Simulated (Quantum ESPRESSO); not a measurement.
# Electric field gradients in Na₂WO₄

```
Na2WO4
1.0
    0.00000     4.56487     4.56487
    4.56487     0.00000     4.56487
    4.56487     4.56487     0.00000
O W Na
8 2 4
Direct
  0.88637   0.88637   0.88637
  0.90910   0.36363   0.36363
  0.88637   0.88637   0.34090
  0.36363   0.90910   0.36363
  0.34090   0.88637   0.88637
  0.36363   0.36363   0.36363
  0.88637   0.34090   0.88637
  0.36363   0.36363   0.90910
  0.00000   0.00000   0.00000
  0.25000   0.25000   0.25000
  0.62500   0.62500   0.62500
  0.12500   0.62500   0.62500
  0.62500   0.62500   0.12500
  0.62500   0.12500   0.62500
```
The cell was made here from an entry of the Crystallography Open Database (unchecked): atoms relaxed with PBE in the measured cell (PBE without dispersion, pw.x of a modified build of Quantum ESPRESSO, symmetry kept).  Stability against distortions was not tested. The run has no spin polarisation.

Convention: |Vzz| is the largest principal value, η_Q = (Vxx − Vyy)/Vzz, |C_Q| = |eQVzz/h|. Cores are frozen. Against all-electron runs on small test molecules, this scheme's |Vzz| missed by −2 to +6 % on O. Na had no test against all-electron runs.

Quadrupole moments taken as inputs (sizes, barn, from the tables of PySCF and pymatgen): ¹⁷O 0.0256, ²³Na 0.104.

Problem. What do the calculations give at each independent site (field gradients by PBE PAW (JTH datasets; density from pw.x of Quantum ESPRESSO, gradients reconstructed from it by a script), 30 Ha, k-mesh 4×4×4 through Γ)?

Solution. 
| site | site symmetry | Vzz (10²¹ V/m²) | η_Q | ∣C_Q∣ (MHz) |
|---|---|---|---|---|
| O (atoms 1, 2, 3, 4, 5, 6, …) | 3m | 2.08 | 0.00 | 1.29 (¹⁷O) |
| W (atoms 9, 10) | -43m | 0 | – | – |
| Na (atoms 11, 12, 13, 14) | -3m | 0.96 | 0.00 | 2.41 (²³Na) |
